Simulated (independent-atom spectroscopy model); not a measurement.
X-ray fluorescence of Cr₃B₄

Material: Cr₃B₄, density 5.766 g/cm³ (from a cell in the Crystallography Open Database). Simulated primary fluorescence of a thick homogeneous sample (Sherman equation, xraylib cascade cross sections); no secondary enhancement or detector response. Only a fixed set of main lines is modelled (Kα, Kβ; from Sc Lℓ, Lη, Lα, Lβ1-4,6,15, Lγ1-3; from Gd Mα and Mβ, which are rough), and Siegbahn partners within 80 eV are merged at their weighted mean. Lines under 1 keV or 0.3 % are left out.

Input settings:

```yaml
task: "xrf"
elements: ["Cr", "B"]
counts: [3, 4]
density: 5.766   # g/cm^3
photon_energy: 8.048   # keV
incidence_angle: 30   # deg
take_off_angle: 60   # deg
```

Conditions: 8.048 keV photons, incidence 30°, take-off 60° from the surface.

| energy (keV) | assignment | relative intensity | depth (μm) |
| --- | --- | --- | --- |
| 5.412 | Cr Kα1,2 | 100.0 | 3.7 |
| 5.947 | Cr Kβ1,3 | 13.4 | 3.9 |

The depth is the 1/e sampling depth of each line in this geometry.

No peak is listed for B: its lines are not excited, lie outside the range or fall under the cut.
